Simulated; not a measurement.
A run. Input:

Input:
```yaml
crystal:
  lattice:
    - [2.6997152217, 0.0, 0.0]
    - [-1.3498576109, 2.338021965, 0.0]
    - [0.0, 0.0, 42.0]
  periodic: [true, true, false]
  atoms:
    - { symbol: H, position: [0.3333333333, 0.6666666667, 0.4061149433] }
    - { symbol: O, position: [0.3333333333, 0.6666666667, 0.4295582474] }
    - { symbol: W, position: [0.6666666667, 0.3333333333, 0.4644620046] }
    - { symbol: N, position: [0.0, 0.0, 0.5] }
    - { symbol: W, position: [0.3333333333, 0.6666666667, 0.5355379954] }
    - { symbol: O, position: [0.6666666667, 0.3333333333, 0.5704417526] }
    - { symbol: H, position: [0.6666666667, 0.3333333333, 0.5938850567] }
kpoints:
  mp_grid: { grid: [24, 24, 1] }
basis: { xc_grid: 2 }
hamiltonian:
  xc: pbe
  pseudopotentials: { kind: paw }
scf:
  occupations: { method: gaussian, width: 0.05 }
relax:
  f_tol: 0.005
  max_steps: 150
output:
  eigenvalues: true
  stress: true
  write_potential: true
  volumetric_format: []
```

Output (shortened):

```
WARN output.stress: scf.convergence.dr2_threshold = 2.5e-8 eV (the default of a walk held to its f_tol) is looser than the 7e-10 eV advised for a printed …
Pseudopotential: H, paw, valence charge 1
Pseudopotential: O, paw, valence charge 6
Pseudopotential: W, paw, valence charge 14
Pseudopotential: N, paw, valence charge 5
Functional definition: PBE
Crystal: 7 atoms, lattice volume = 265.104 Å³
Basis set: ecut = 420 eV, 5247 PW (Γ), exchange–correlation on 40×40×576 points (8 copies of the dense FFT grid, shifted against one another)
Bands: 31, of which v1, the nominal top of the filled ones, is band 24 counted from 1 (23 counted from 0)
Symmetry: 12 space group operations
Space group: P-3m1 (ITA 164), of the structure as read, at distance tolerance 6.4e-5 Å
k-points: 61 of 576
SCF iter   1: F=—  HF=-22318.457458 eV  |F-HF|=—  |Δ(HF+E_count)|=         —  Δρ=1.23e-2  dr2=8.41e0  ethr=1.77e-3  ⟨swp⟩=13.7  Hψ=14600  notcnv=0
preconditioner: auto → LDOS
SCF iter   2: F=—  HF=-22318.029198 eV  |F-HF|=—  |Δ(HF+E_count)|=   4.28e-1  Δρ=3.07e-3  dr2=4.63e-2  ethr=1.77e-3  ⟨swp⟩=4.0  Hψ=4065  notcnv=0  defer=139
SCF iter   3: F=—  HF=-22318.024475 eV  |F-HF|=—  |Δ(HF+E_count)|=   4.72e-3  Δρ=1.87e-3  dr2=6.27e-2  ethr=9.85e-5  ⟨swp⟩=4.2  Hψ=4896  notcnv=0  defer=139
SCF iter   4: F=—  HF=-22318.020498 eV  |F-HF|=—  |Δ(HF+E_count)|=   3.98e-3  Δρ=8.39e-4  dr2=3.71e-3  ethr=9.85e-5  ⟨swp⟩=3.3  Hψ=3434  notcnv=0  defer=141
SCF iter   5: F=—  HF=-22318.020008 eV  |F-HF|=—  |Δ(HF+E_count)|=   4.90e-4  Δρ=3.23e-4  dr2=4.39e-4  ethr=7.89e-6  ⟨swp⟩=3.8  Hψ=4094  notcnv=0  defer=140
SCF iter   6: F=—  HF=-22318.020331 eV  |F-HF|=—  |Δ(HF+E_count)|=   3.24e-4  Δρ=7.79e-5  dr2=5.96e-5  ethr=9.34e-7  ⟨swp⟩=3.4  Hψ=3791  notcnv=0  defer=140
SCF iter   7: F=—  HF=-22318.020367 eV  |F-HF|=—  |Δ(HF+E_count)|=   3.64e-5  Δρ=5.12e-5  dr2=2.45e-5  ethr=1.27e-7  ⟨swp⟩=3.7  Hψ=3897  notcnv=0  defer=140
SCF iter   8: F=—  HF=-22318.020371 eV  |F-HF|=—  |Δ(HF+E_count)|=   3.66e-6  Δρ=1.89e-5  dr2=3.74e-6  ethr=5.22e-8  ⟨swp⟩=3.4  Hψ=3465  notcnv=0  defer=140
SCF iter   9: F=-22318.020373 eV  HF=-22318.020373 eV  |F-HF|=4.87e-8  |Δ(HF+E_count)|=   1.93e-6  Δρ=6.17e-6  dr2=2.42e-7  ethr=1.33e-9  ⟨swp⟩=39.3  Hψ=29316  notcnv=0
SCF 1 converged in 9 iterations: F = -22318.020373 eV  dr2 = 2.42e-7
  Residual-converged pass: ⟨swp⟩=1.0  Hψ=2136  notcnv=0  max |occ|·‖R‖ = 7.1e-9 eV (tolerance 1.0e-8 eV)  dr2=2.42e-7  dr2_onsite=3.91e-9  max |Δocc| = 4.6e-10
relax step   1: F+E_penalty+E_count = -22318.02037304 eV  Δ(F+E_penalty+E_count) = +0.000e0 eV  max|allowed force component| = 4.783e-1 eV/Å  Δτ_max = 0.0000 Å  (9 SCF iters, dr2 threshold 6.25e-7 eV, accepted)
Crystal: 7 atoms, lattice volume = 265.104 Å³
iter 1 solved again at ethr=3.65e-4 eV; its pass at ethr=3.10e-3 eV (dr2=1.72e-1 eV) is discarded
SCF iter   1: F=—  HF=-22318.063826 eV  |F-HF|=—  |Δ(HF+E_count)|=         —  Δρ=8.87e-3  dr2=1.78e-1  ethr=3.65e-4  ⟨swp⟩=2.8  Hψ=8733  notcnv=0  defer=141
preconditioner: auto → LDOS
SCF iter   2: F=—  HF=-22318.055075 eV  |F-HF|=—  |Δ(HF+E_count)|=   8.75e-3  Δρ=2.71e-3  dr2=9.27e-2  ethr=3.65e-4  ⟨swp⟩=3.1  Hψ=3095  notcnv=0  defer=141
SCF iter   3: F=—  HF=-22318.048308 eV  |F-HF|=—  |Δ(HF+E_count)|=   6.77e-3  Δρ=6.73e-4  dr2=2.69e-3  ethr=1.97e-4  ⟨swp⟩=3.0  Hψ=3869  notcnv=0  defer=142
SCF iter   4: F=—  HF=-22318.048417 eV  |F-HF|=—  |Δ(HF+E_count)|=   1.08e-4  Δρ=5.09e-4  dr2=1.62e-3  ethr=5.73e-6  ⟨swp⟩=3.8  Hψ=4140  notcnv=0  defer=144
SCF iter   5: F=—  HF=-22318.048223 eV  |F-HF|=—  |Δ(HF+E_count)|=   1.94e-4  Δρ=8.80e-5  dr2=2.93e-5  ethr=3.44e-6  ⟨swp⟩=2.6  Hψ=2600  notcnv=0  defer=144
SCF iter   6: F=-22318.048230 eV  HF=-22318.048234 eV  |F-HF|=4.38e-6  |Δ(HF+E_count)|=   1.10e-5  Δρ=3.80e-5  dr2=7.16e-6  ethr=3.04e-8  ⟨swp⟩=39.4  Hψ=33026  notcnv=0
SCF 2 converged in 6 iterations: F = -22318.048230 eV  dr2 = 7.16e-6
relax step   2: F+E_penalty+E_count = -22318.04822955 eV  Δ(F+E_penalty+E_count) = -2.786e-2 eV  max|allowed force component| = 2.227e-1 eV/Å  Δτ_max = 0.0653 Å  (6 SCF iters, dr2 threshold 1.43e-5 eV, accepted)
Crystal: 7 atoms, lattice volume = 265.104 Å³
SCF iter   1: F=—  HF=-22318.051705 eV  |F-HF|=—  |Δ(HF+E_count)|=         —  Δρ=1.81e-3  dr2=5.84e-3  ethr=1.66e-4  ⟨swp⟩=3.0  Hψ=4316  notcnv=0  defer=137
preconditioner: auto → LDOS
SCF iter   2: F=—  HF=-22318.051239 eV  |F-HF|=—  |Δ(HF+E_count)|=   4.66e-4  Δρ=5.78e-4  dr2=3.14e-3  ethr=1.24e-5  ⟨swp⟩=3.8  Hψ=4845  notcnv=0  defer=132
SCF iter   3: F=—  HF=-22318.050994 eV  |F-HF|=—  |Δ(HF+E_count)|=   2.45e-4  Δρ=1.14e-4  dr2=2.96e-5  ethr=6.69e-6  ⟨swp⟩=2.6  Hψ=2722  notcnv=0  defer=132
SCF iter   4: F=—  HF=-22318.051152 eV  |F-HF|=—  |Δ(HF+E_count)|=   1.58e-4  Δρ=5.28e-5  dr2=1.16e-5  ethr=6.60e-9  ⟨swp⟩=36.3  Hψ=32614  notcnv=0
SCF iter   5: F=-22318.051151 eV  HF=-22318.051151 eV  |F-HF|=1.08e-7  |Δ(HF+E_count)|=   9.56e-7  Δρ=8.14e-6  dr2=6.57e-7  ethr=6.60e-9  ⟨swp⟩=20.7  Hψ=23828  notcnv=0
SCF 3 converged in 5 iterations: F = -22318.051151 eV  dr2 = 6.57e-7
relax step   3: F+E_penalty+E_count = -22318.05115126 eV  Δ(F+E_penalty+E_count) = -2.922e-3 eV  max|allowed force component| = 4.946e-2 eV/Å  Δτ_max = 0.0129 Å  (5 SCF iters, dr2 threshold 3.10e-6 eV, accepted)
Crystal: 7 atoms, lattice volume = 265.104 Å³
SCF iter   1: F=—  HF=-22318.051233 eV  |F-HF|=—  |Δ(HF+E_count)|=         —  Δρ=8.48e-5  dr2=1.92e-5  ethr=1.18e-7  ⟨swp⟩=2.9  Hψ=4195  notcnv=0
preconditioner: auto → LDOS
SCF iter   2: F=—  HF=-22318.051200 eV  |F-HF|=—  |Δ(HF+E_count)|=   3.31e-5  Δρ=3.00e-5  dr2=1.19e-5  ethr=4.09e-8  ⟨swp⟩=3.3  Hψ=4176  notcnv=0
SCF iter   3: F=—  HF=-22318.051200 eV  |F-HF|=—  |Δ(HF+E_count)|=   1.09e-7  Δρ=7.38e-6  dr2=2.25e-6  ethr=2.53e-8  ⟨swp⟩=2.2  Hψ=2497  notcnv=0
SCF iter   4: F=—  HF=-22318.051200 eV  |F-HF|=—  |Δ(HF+E_count)|=   1.30e-7  Δρ=7.36e-6  dr2=2.75e-7  ethr=4.78e-9  ⟨swp⟩=3.1  Hψ=3133  notcnv=0
SCF iter   5: F=-22318.051200 eV  HF=-22318.051200 eV  |F-HF|=5.73e-9  |Δ(HF+E_count)|=   5.55e-8  Δρ=1.93e-6  dr2=4.16e-8  ethr=3.25e-10  ⟨swp⟩=25.1  Hψ=23293  notcnv=0
SCF 4 converged in 5 iterations: F = -22318.051200 eV  dr2 = 4.16e-8
relax step   4: F+E_penalty+E_count = -22318.05120025 eV  Δ(F+E_penalty+E_count) = -4.899e-5 eV  max|allowed force component| = 1.771e-2 eV/Å  Δτ_max = 0.0005 Å  (5 SCF iters, dr2 threshold 1.53e-7 eV, accepted)
Crystal: 7 atoms, lattice volume = 265.104 Å³
SCF iter   1: F=—  HF=-22318.051064 eV  |F-HF|=—  |Δ(HF+E_count)|=         —  Δρ=4.77e-5  dr2=5.63e-6  ethr=8.85e-8  ⟨swp⟩=2.0  Hψ=3565  notcnv=0
preconditioner: auto → LDOS
SCF iter   2: F=—  HF=-22318.051206 eV  |F-HF|=—  |Δ(HF+E_count)|=   1.42e-4  Δρ=1.55e-5  dr2=3.12e-6  ethr=1.20e-8  ⟨swp⟩=3.5  Hψ=4183  notcnv=0
SCF iter   3: F=—  HF=-22318.051207 eV  |F-HF|=—  |Δ(HF+E_count)|=   1.32e-7  Δρ=3.88e-6  dr2=5.67e-7  ethr=6.63e-9  ⟨swp⟩=2.6  Hψ=2640  notcnv=0
SCF iter   4: F=—  HF=-22318.051207 eV  |F-HF|=—  |Δ(HF+E_count)|=   5.54e-8  Δρ=3.09e-6  dr2=5.72e-8  ethr=1.21e-9  ⟨swp⟩=3.3  Hψ=3326  notcnv=0
SCF iter   5: F=-22318.051207 eV  HF=-22318.051207 eV  |F-HF|=2.79e-9  |Δ(HF+E_count)|=   3.68e-8  Δρ=7.47e-7  dr2=1.01e-8  ethr=5.32e-11  ⟨swp⟩=22.1  Hψ=21496  notcnv=0
SCF 5 converged in 5 iterations: F = -22318.051207 eV  dr2 = 1.01e-8
relax step   5: F+E_penalty+E_count = -22318.05120663 eV  Δ(F+E_penalty+E_count) = -6.386e-6 eV  max|allowed force component| = 9.686e-4 eV/Å  Δτ_max = 0.0003 Å  (5 SCF iters, accepted)
WARN: The output density's exchange-correlation potential varies sharply where the density is thin …
the relaxation is at rest under the 12 symmetry operations that the run kept from its start: a minimum is not shown …
SCF converged after 5 iterations
Stability not checked: this state was not tested for a lower state beside it, because too few of the mixer's solves of this state at the end of the SCF gave a …
Free energy (F): -22318.051207 eV
Harris-Foulkes:  -22318.051207 eV  (|F-HF|=2.79e-9)
Internal energy: -22318.048168 eV  (E = F + TS)
E sigma→0 (E₀):  -22318.049687 eV
Entropy (-TS):   -0.003038 eV (-0.434 meV/atom)
Fermi energy:    -2.752910 eV
--- Per-component energies (eV) ---
  E_band       = -1183.314438
  E_kinetic    = 1425.825054
  E_local      = -256705.647431  (includes V_loc(G=0)·N_el)
  E_nonlocal   = 148.290670
  E_hartree    = 127530.738545
  E_xc         = -761.549469
  E_vxc        = -768.517176  (∫ρ·V_xc dr)
  E_paw        = -17571.887906  (= ΣΔE_a)
  E_vpaw       = -344.696041  (= ΣTr[D̂ρ^β])
  E_aug_tail   = 0.002538  (compensation charges beyond the density's cutoff)
  E_ewald      = 123616.179831
  E_smearing   = -0.003038  (= −TS)
  E_closure    = 0.000000  (closes the sum)
  Σ components = -22318.051207   (vs F -22318.051207, Δ=0.00e0)
  [band-id]    e_kinetic+e_local+e_nonlocal+2·e_hartree+e_vxc+e_vpaw+e_augmentation_tail = -1183.265296   (vs E_band -1183.314438, Δ=4.91e-2)
--- Forces (eV/Å), atoms counted from 1 ---
  atom   1  H      0.00000000     0.00000000    -0.00096857
  atom   2  O      0.00000000     0.00000000     0.00053233
  atom   3  W      0.00000000     0.00000000     0.00049516
  atom   4  N      0.00000000     0.00000000     0.00000000
  atom   5  W      0.00000000     0.00000000    -0.00049516
  atom   6  O      0.00000000     0.00000000    -0.00053233
  atom   7  H      0.00000000     0.00000000     0.00096857
  max |Σ_I F_I| component: 3.24e-17 eV/Å
--- 2D stress c σ (N/m, compression-positive) ---
       25.881701       0.000000       0.000000
        0.000000      25.881701       0.000000
        0.000000       0.000000       0.000000
  P = ½ c Tr σ = 25.8817 N/m
--- Band table (eV; the first three rows and the last of 61) ---
  k-point 0: bands = ["-78.0081", "-78.0029", "-42.7357", "-42.5681", "-41.4949", "-41.4949", "-41.4914", "-41.4914", "-25.9117", "-25.8617", "-20.5859", "-14.9419", "-14.2167", "-10.8573", "-8.3927", "-8.3927", "-8.3379", "-8.0492", "-8.0492", "-6.0600", …
  k-point 1: bands = ["-78.0056", "-78.0004", "-42.7299", "-42.5637", "-41.5239", "-41.5201", "-41.5015", "-41.4972", "-25.8949", "-25.8470", "-20.5609", "-14.8983", "-14.2083", "-10.8663", "-8.4648", "-8.3814", "-8.2564", "-8.1184", "-8.0499", "-6.2180", …
  k-point 2: bands = ["-77.9982", "-77.9932", "-42.7127", "-42.5506", "-41.6084", "-41.6037", "-41.5205", "-41.5147", "-25.8459", "-25.8037", "-20.4877", "-14.7747", "-14.1842", "-10.8957", "-8.6145", "-8.3541", "-8.3020", "-8.0798", "-8.0558", "-6.6386", …
  k-point 60: bands = ["-77.8394", "-77.8394", "-42.5947", "-42.5927", "-42.5927", "-42.5590", "-42.2978", "-42.2978", "-24.8556", "-24.8556", "-18.6740", "-13.5813", "-13.5813", "-11.2602", "-10.9230", "-10.9230", "-10.8303", "-9.7048", "-9.5825", "-9.5825", …
  ° read free of the cell's end (the report's vacuum.weakly_bound_levels)
--- Relaxed structure (5 steps of the walk, 5 accepted, 0 SCFs on fresh bases) ---
  F+E_penalty+E_count = -22318.05120663 eV   max|allowed force component| = 9.686e-4 eV/Å
  cell:  # Å, volume = 265.1037 Å³
    - [2.6997152217140075, 2.8867521849101975e-11, 0.0]
    - [-1.3498576108820037, 2.338021964973435, 0.0]
    - [0.0, 0.0, 42.0]
  atoms:
    - { symbol: H, position: [0.33333333333333326, 0.6666666666666665, 0.40487847569910024] }
    - { symbol: O, position: [0.33333333333333326, 0.6666666666666665, 0.4282957230886776] }
    - { symbol: W, position: [0.6666666666666665, 0.33333333333333326, 0.46385366633288755] }
    - { symbol: N, position: [0.0, 0.0, 0.5] }
    - { symbol: W, position: [0.33333333333333326, 0.6666666666666665, 0.5361463336671124] }
    - { symbol: O, position: [0.6666666666666665, 0.33333333333333326, 0.5717042769113224] }
    - { symbol: H, position: [0.6666666666666665, 0.33333333333333326, 0.5951215243008997] }
```

Cost: about 2.2 core-minutes (a rough figure) on shared cores.

This run is a variant of the relaxed cell: strain -4 % along x, -4 % along y, atoms relaxed.

The layer was typed in or built on a layer type; whether it exists free-standing was not checked. The strained cell keeps its size and symmetry.

Potentials: the later of the program's two PAW sets.

The program is a plane-wave DFT code.
